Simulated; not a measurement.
The cell whose phonons are given is a generated cell of Zn: the first start was made by placing the elements on the sites of a structure type, and the end was not matched to a known phase here, so it may be hypothetical. Known forms of Zn include space group No. 194.

Phonons of a relaxed structure of Zn by density-functional perturbation theory (low response-accuracy setting, no LO–TO term) at Γ and zone-boundary points with q components 0 or ½ of the primitive reciprocal vectors. Method: r2SCAN (plane waves to 500 eV, PAW, scalar-relativistic). Γ-centred k-mesh 22×22×22, Fermi–Dirac smearing 0.05 eV. The values are rounded to 5 cm⁻¹; in metals and narrow-gap cells they move by 10 % and more with mesh and smearing.

```
CELL_PARAMETERS angstrom
      0.00000     2.21709     2.59539
      1.29945     0.00000     2.59539
      1.29945     2.21709     0.00000
ATOMIC_POSITIONS crystal
  Zn 0.00000 0.00000 0.00000
```

Space group Fmmm (No. 69).

| q | wavenumbers (cm⁻¹; i marks imaginary) |
|---|---|
| Γ | 0 (×3) |
| L (½, 0, 0) | 40, 125, 235 |
| Z (½, ½, 0) | 60i, 85, 120 |
| Y (½, 0, ½) | 25i, 145, 235 |

It is dynamically unstable: imaginary modes at Z (½, ½, 0) (60i cm⁻¹), Y (½, 0, ½) (25i cm⁻¹).

Following the mode at Z (½, ½, 0): The pattern moves Zn by 1.00 (largest amplitude of each element, relative to the largest of all) and lowers the symmetry to Cmcm (No. 63) in a cell of 2 atoms. On relaxation it does not go back: it reaches P6₃/mmc (No. 194), hcp (Mg type), 0.03 eV/atom below the parent; volume -5.1 %.

Space group P6₃/mmc (No. 194); a = b = 2.6467 Å, c = 4.6784 Å, α = β = 90.00°, γ = 120.00°

```csv
atom,site,symmetry,x,y,z
Zn,2d,-6m2,0.6667,0.3333,0.2500
```

Following the mode at Y (½, 0, ½): The pattern moves Zn by 1.00 (largest amplitude of each element, relative to the largest of all) and lowers the symmetry to Cmcm (No. 63) in a cell of 2 atoms. On relaxation it does not go back: it reaches P6₃/mmc (No. 194), hcp (Mg type), 0.03 eV/atom below the parent; volume -5.1 %.

```cif
data_Zn2
_chemical_formula_sum 'Zn2'
_space_group_name_H-M_alt 'P63/mmc'
_space_group_IT_number 194
_space_group_name_Hall '-P 6c 2c'
_cell_length_a 2.64674
_cell_length_b 2.64674
_cell_length_c 4.67835
_cell_angle_alpha 90.000
_cell_angle_beta 90.000
_cell_angle_gamma 120.000
loop_
_atom_site_label
_atom_site_type_symbol
_atom_site_symmetry_multiplicity
_atom_site_Wyckoff_symbol
_atom_site_fract_x
_atom_site_fract_y
_atom_site_fract_z
_atom_site_occupancy
Zn1 Zn 2 d 0.66667 0.33333 0.25000 1
```

No spin polarisation in the result.
